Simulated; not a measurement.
TaSiO in space group P4/nmm (No. 129; Ta on 2c, Si on 2a, O on 2c) under volume change, PBEsol in a plane-wave PAW code, shape and atoms relaxed at each volume.

```
V (Å³/atom)  E − E(relaxed) (meV/atom)  P (GPa)
-----------  -------------------------  -------
11.050                            75.6    24.11
11.414                            31.7    14.76
11.778                             7.5     6.78
12.143                             0.0     0.00
12.507                             6.7    -5.72
12.871                            25.3   -10.54
13.236                            54.0   -14.58
```

Problem. What does a third-order Birch–Murnaghan fit give for V₀, B₀ and B′?

Solution. V₀ = 12.14 Å³/atom, B₀ = 206 GPa, B′ = 4.5.

The start of the workflow was typed in or built on a structure type; neither database checked (COD, Materials Project) lists it. Whether it is the stable phase at ambient conditions was not checked. Symmetry was held in the PBEsol relaxation; its stability against distortions is not shown here. No spin polarisation was allowed. Scalar-relativistic: spin–orbit coupling is off unless named, which matters more the heavier the elements.

Potentials: the earlier of the program's two PAW sets. The files were generated under PBE; for other functionals the program regenerates the frozen cores, and for LDA and PBEsol the local potential too.
